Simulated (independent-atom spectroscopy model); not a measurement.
## X-ray reflectivity of Be / GaAs

Simulated: specular X-ray reflectivity by Parratt recursion with Névot-Croce roughness and Henke factors; no beam divergence or background; θ is the grazing angle of incidence, not 2θ. Photon energy 6930.3 eV; layers from the top.

```
layer  density (g/cm³)  thickness (nm)  roughness of its top (nm)
   Be             1.58            2.15                       0.72
 GaAs             5.32       substrate                       0.35
```

(θ (°), log₁₀ R): (0.100, -0.01), (0.150, -0.01), (0.200, -0.02), (0.250, -0.03), (0.300, -0.04), (0.350, -0.12), (0.400, -0.85), (0.450, -1.28), (0.500, -1.60), (0.550, -1.87), (0.600, -2.11), (0.650, -2.32), (0.700, -2.53), (0.750, -2.72), (0.800, -2.89), (0.850, -3.06), (0.900, -3.22), (0.950, -3.37), (1.000, -3.51), (1.050, -3.64), (1.100, -3.75), (1.150, -3.85), (1.200, -3.94), (1.250, -4.01), (1.300, -4.08), (1.350, -4.14), (1.400, -4.19), (1.450, -4.23), (1.500, -4.28), (1.550, -4.32), (1.600, -4.36), (1.650, -4.40), (1.700, -4.45), (1.750, -4.49), (1.800, -4.54), (1.850, -4.58), (1.900, -4.63), (1.950, -4.68), (2.000, -4.73), (2.050, -4.78), (2.100, -4.84), (2.150, -4.89), (2.200, -4.95), (2.250, -5.01), (2.300, -5.07), (2.350, -5.13), (2.400, -5.19), (2.450, -5.25), (2.500, -5.31), (2.550, -5.37)

The reflectivity stays below one half from 0.4° on. Away from its ends the grid shows no minima deeper than 0.02 in log₁₀ R, and log₁₀ R is -5.4 at 2.55°.
